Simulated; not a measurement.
# Sn started on a Ga site next to a N vacancy in wurtzite GaN, 95 atoms, charge −1

Computed with an electronic-structure code, DFT, PBEsol, PAW, plane waves.

Command:

```sh
dft run in.yaml --threads 4 --pin off --max-ram 42750MiB --runs-dir r --events-out ev --progress --plain --backend cuda --devices 0, --max-vram 37GiB
```

The input less its lattice and atoms (starting moments on atoms near the defect: 1 μB in all):

```yaml
crystal:
  symmetry: { detect: false }
kpoints:
  mp_grid: { grid: [1, 1, 1], shift: [0.25, 0.25, 0.25] }
hamiltonian:
  xc: pbesol
total_charge: -1
magnetization:
  spin_polarized: true
scf:
  occupations: { method: fermi_dirac, width: 0.01 }
relax:
  f_tol: 0.03
  max_steps: 80
  escape_saddle: false
  adjacent_minimum: "off"
output:
  forces: true
  eigenvalues: true
  populations: true
  charged_corrections: { epsilon: 9.5 }
```

Start:

```xyz
95
Lattice="9.5482 0.0000 0.0000 0.0000 11.0254 0.0000 0.0000 0.0000 10.3712" Properties=species:S:1:pos:R:3 pbc="T T T"
Ga    1.5631    0.9283    2.6012
Ga    1.6127    0.9221    7.7725
Ga    0.0025    3.6883    2.5772
Ga    0.0259    3.6811    7.8181
Ga    4.7848    0.9099    2.5686
Ga    4.7580    0.9351    7.7876
Ga    3.1641    3.6607    2.6237
Ga    3.1780    3.6685    7.7787
Ga    1.5762    6.4318    2.5842
Ga    1.5552    6.4175    7.7640
Ga    9.5311    9.1745    2.6175
Ga    0.0076    9.2044    7.8099
Ga    7.9163    0.9183    2.6169
Ga    7.9238    0.8959    7.7659
Ga    6.3404    3.6999    2.5947
Ga    6.3391    3.6822    7.7882
Ga    4.7746    6.4725    2.5851
Ga    4.7721    6.4018    7.7493
Ga    3.1670    9.1679    2.5995
Ga    3.1805    9.1712    7.7910
Ga    7.9472    6.4237    2.5878
Ga    7.9951    6.4256    7.7599
Ga    6.3768    9.1604    2.6161
Ga    6.3687    9.2037    7.7681
Ga    0.0171    1.8145    5.2187
Ga    0.0330    1.8562   10.3424
Ga    3.2015    1.8483    5.1852
Ga    3.1660    1.8266    0.0039
Ga    1.6059    4.6031    5.2003
Ga    1.5691    4.5958    0.0315
Ga    9.5319    7.3500    5.1613
Ga    9.5457    7.3585   10.3679
Ga    6.3956    1.8437    5.2204
Ga    6.3437    1.8319    0.0020
Ga    4.7956    4.5938    0.0097
Ga    3.1593    7.3446    5.2023
Ga    3.1923    7.3327    0.0317
Ga    1.6107   10.0838    5.1766
Ga    1.6035   10.0834    0.0120
Ga    7.9660    4.5671    5.2078
Ga    7.9445    4.6319    0.0392
Ga    6.3814    7.3467    5.1707
Ga    6.3574    7.3405   10.3612
Ga    4.7934   10.1229    5.1740
Ga    4.7597   10.1087   10.3464
Ga    7.9770   10.1426    5.1775
Ga    7.9545   10.0929   10.3641
N     9.5406    1.8500    1.9574
N     9.5071    1.8168    7.1235
N     3.1998    1.8228    1.9590
N     3.1963    1.8360    7.1427
N     1.5600    4.6064    1.9376
N     1.5694    4.6066    7.1694
N     0.0022    7.3434    1.9372
N     0.0031    7.3630    7.1034
N     6.4011    1.8633    1.9207
N     6.3431    1.8093    7.1436
N     4.7964    4.5803    1.9655
N     3.1660    7.3644    1.9343
N     3.1660    7.3495    7.1312
N     1.5729   10.1091    1.9315
N     1.5810   10.1161    7.1483
N     7.9683    4.6150    1.9335
N     7.9374    4.5692    7.1328
N     6.3374    7.3285    1.9412
N     6.4101    7.3806    7.1306
N     4.7820   10.1321    1.9565
N     4.7904   10.0968    7.1101
N     7.9668   10.1089    1.9298
N     7.9567   10.1397    7.1475
N     1.6085    0.9392    4.5236
N     1.5914    0.9281    9.7468
N     0.0010    3.6562    4.5603
N     9.5428    3.6575    9.7625
N     4.7684    0.9012    4.5677
N     4.7703    0.9098    9.7401
N     3.1898    3.6865    4.5560
N     3.2044    3.6945    9.7292
N     1.6120    6.4249    4.5528
N     1.5867    6.4283    9.7327
N     9.5338    9.2377    4.6137
N     0.0198    9.2137    9.7075
N     7.9626    0.9043    4.5504
N     7.9466    0.9046    9.7155
N     6.3628    3.6697    4.5364
N     6.4029    3.7112    9.6919
N     4.7928    6.4246    4.5486
N     4.7866    6.4332    9.7203
N     3.2016    9.1735    4.5372
N     3.1854    9.1975    9.6862
N     7.9664    6.4004    4.5579
N     7.9505    6.4398    9.6921
N     6.3885    9.1981    4.5284
N     6.3548    9.1863    9.7118
Sn    4.7744    4.5766    5.1717
```

Steps:

```json
{"step": "start", "energy less the first (eV)": "0.000", "largest force component (eV/Å)": "5.165"}
{"step": "1", "energy less the first (eV)": "-2.018", "largest force component (eV/Å)": "1.180"}
{"step": "2", "energy less the first (eV)": "-2.735", "largest force component (eV/Å)": "0.386"}
{"step": "3", "energy less the first (eV)": "-2.798", "largest force component (eV/Å)": "0.156"}
{"step": "4", "energy less the first (eV)": "-2.813", "largest force component (eV/Å)": "0.073"}
{"step": "5", "energy less the first (eV)": "-2.816", "largest force component (eV/Å)": "0.039"}
{"step": "6", "energy less the first (eV)": "-2.817", "largest force component (eV/Å)": "0.020"}
```

End:

```
Ga N Sn
1.0
     9.54824    0.00000    0.00000
     0.00000   11.02535    0.00000
     0.00000    0.00000   10.37124
Ga N Sn
47 47 1
Cartesian
  1.5799 0.9127 2.5854
  1.5706 0.8798 7.7751
  9.5395 3.6797 2.5954
  0.0051 3.6719 7.7736
  4.7643 0.9149 2.5949
  4.7726 0.9422 7.7659
  3.1403 3.6545 2.5143
  3.2699 3.6382 7.7309
  1.5931 6.4304 2.5917
  1.6526 6.4141 7.7632
  9.5448 9.1864 2.5931
  0.0021 9.1859 7.7784
  7.9467 0.9241 2.6042
  7.9241 0.9841 7.7776
  6.3496 3.6783 2.5678
  6.2338 3.8940 7.8829
  4.7741 6.4495 2.5407
  4.9802 6.2731 7.8236
  3.1790 9.1842 2.5991
  3.2276 9.1395 7.7727
  7.9620 6.4351 2.6008
  7.9969 6.4324 7.7657
  6.3684 9.1934 2.5936
  6.3881 9.2169 7.7798
  9.5355 1.8381 5.1846
  9.5437 1.8424 10.3699
  3.1392 1.8031 5.1687
  3.1783 1.8241 10.3446
  1.5574 4.5763 5.1808
  1.5880 4.5983 10.3416
  0.0089 7.3420 5.1899
  0.0121 7.3477 10.3666
  6.3530 1.8498 5.2077
  6.3621 1.8293 0.0109
  4.7713 4.5968 0.0007
  3.2012 7.3557 5.1993
  3.1863 7.3567 10.3634
  1.5800 10.0888 5.1923
  1.5941 10.1007 10.3662
  7.9407 4.5943 5.1999
  7.9709 4.6012 0.0153
  6.3813 7.3774 5.1851
  6.3896 7.3623 0.0014
  4.7755 10.1114 5.1881
  4.7764 10.1059 10.3686
  7.9603 10.1179 5.1959
  7.9637 10.1165 10.3692
  9.5384 1.8399 1.9528
  9.5467 1.8334 7.1353
  3.1740 1.8043 1.9182
  3.1438 1.7692 7.1179
  1.5595 4.6087 1.9175
  1.6125 4.5750 7.1357
  0.0031 7.3531 1.9513
  0.0502 7.3501 7.1386
  6.3545 1.8259 1.9632
  6.3278 1.9514 7.1608
  4.7497 4.5942 1.9569
  3.1656 7.3605 1.9417
  3.2997 7.2681 7.1560
  1.5881 10.1001 1.9487
  1.6117 10.0577 7.1418
  7.9541 4.6030 1.9640
  7.9707 4.5951 7.1427
  6.3879 7.3627 1.9460
  6.4477 7.4127 7.1282
  4.7710 10.1008 1.9531
  4.7920 10.1155 7.1381
  7.9602 10.1155 1.9526
  7.9723 10.1569 7.1464
  1.5518 0.8837 4.5352
  1.5755 0.9081 9.7251
  9.5140 3.6719 4.5435
  9.5456 3.6735 9.7249
  4.7616 0.9213 4.5470
  4.7760 0.9122 9.7217
  3.0231 3.5777 4.4097
  3.1751 3.6671 9.7333
  1.6026 6.4262 4.5477
  1.6002 6.4381 9.7163
  9.5374 9.1780 4.5460
  9.5473 9.1867 9.7322
  7.9410 0.9236 4.5558
  7.9533 0.9246 9.7310
  6.3848 3.6558 4.5084
  6.3855 3.6649 9.8338
  4.7875 6.5402 4.4585
  4.7853 6.4553 9.7938
  3.1761 9.1950 4.5542
  3.1862 9.1912 9.7238
  7.9624 6.4340 4.5480
  7.9722 6.4332 9.7265
  6.3737 9.2138 4.5414
  6.3742 9.2001 9.7333
  4.6608 4.5889 5.3960
```

The calculation finished and met its thresholds.

Time: 18 s of wall time on one NVIDIA H100 with 4 processor threads, on a host shared with other runs; peak host memory 1.7 GiB.

(1) How much energy did the relaxation gain, and which atom moved most?

The moment started at 1 μB and ended at 1.0 μB; no other spin state is shown. The one k point has no symmetry partners, which can distort the end along one axis.

## Answers

(1) 2.82 eV in 6 steps, from a start with small random displacements; atom 18 (Ga) moved 0.26 Å, the median atom 0.04 Å (drift of the whole cell removed).
